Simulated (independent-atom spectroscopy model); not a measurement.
Simulated: angle-resolved photoelectron peak ratio of a uniform film on a substrate, with effective attenuation lengths from TPP-2M inelastic mean free paths (nominal band gaps) corrected for elastic scattering by the single-scattering albedo, Dirac-Hartree-Slater cross sections, magic-angle geometry in the dipole approximation. Angles are from the surface normal. Film TiO₂ (4.01 g/cm³) on SiO₂ (2.2 g/cm³), photon energy 1486.7 eV, peaks Ti 2p3/2 (film) and Si 2s (substrate).

Attenuation lengths: 1.89 nm for the film peak in the film, 2.36 nm for the substrate peak in the film and 3.46 nm in the substrate.

**Question.** The model is R = R∞·[1 − exp(−d/(L_f cos θ))]/exp(−d/(L_s cos θ)), with L_f and L_s the lengths of the film and substrate peaks in the film, and R∞ = 3.995 the ratio of the two bulk signals. How thick is the film?

| emission angle (°) | film/substrate ratio |
| --- | --- |
| 0 | 1.99 |
| 10 | 2.02 |
| 20 | 2.14 |
| 30 | 2.35 |
| 40 | 2.71 |
| 45 | 2.99 |
| 50 | 3.36 |
| 55 | 3.88 |

**Answer.** d = 0.82 nm. At normal emission 1 − exp(−d/L_f) = 0.352 and exp(−d/L_s) = 0.707, which gives R ≈ 1.99.
